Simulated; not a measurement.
RuW:
```cif
data_Ru4W4
_chemical_formula_sum 'W4 Ru4'
_space_group_name_H-M_alt 'Cmcm'
_space_group_IT_number 63
_space_group_name_Hall '-C 2c 2'
_cell_length_a 2.74981
_cell_length_b 9.95963
_cell_length_c 4.28998
_cell_angle_alpha 90.000
_cell_angle_beta 90.000
_cell_angle_gamma 90.000
loop_
_atom_site_label
_atom_site_type_symbol
_atom_site_symmetry_multiplicity
_atom_site_Wyckoff_symbol
_atom_site_fract_x
_atom_site_fract_y
_atom_site_fract_z
_atom_site_occupancy
W1 W 4 c 0.00000 0.32807 0.25000 1
Ru1 Ru 4 c 0.00000 0.06844 0.25000 1
```
(The calculation used a cell of 4 atoms; values per cell refer to that cell.)

Relaxed at zero pressure with the unnamed program at the PBEsol level (PAW).

**Question.** The volume is lowered by 6 % and shape and atoms relax at that volume. What pressure results, and how do the axes share the change?

**Answer.** 22.6 GPa; a -2.5 %, b -1.6 %, c -2.1 %; the energy rises by 59 meV/atom.

**Question.** Give the new structure.

**Answer.** 
Space group Cmcm (No. 63); a = 2.682 Å, b = 9.802 Å, c = 4.201 Å, α = 90.00°, β = 90.00°, γ = 90.00°

```
atom  site  symmetry       x       y       z
----  ----  --------  ------  ------  ------
W       4c       m2m  0.0000  0.3269  0.2500
Ru      4c       m2m  0.0000  0.0673  0.2500
```

The phase is kept; no other phase was compared at this pressure.

The start of the workflow was typed in or built on a structure type; neither database checked (COD, Materials Project) lists it. Its standing as an ambient phase is unchecked. Symmetry was held in the PBEsol relaxation; whether a distortion lowers the energy is not shown. No spin polarisation was allowed. Its formation energy is positive at this level, so the cell may be metastable or incomplete. Axis ratios of metals converge slowly with the k-mesh, so a and c are less sure than the volume. Spin–orbit coupling is left out wherever it is not named.

Potentials: the earlier of the program's two PAW sets. The files were generated under PBE; for other functionals the program regenerates the frozen cores, and for LDA and PBEsol the local potential too.
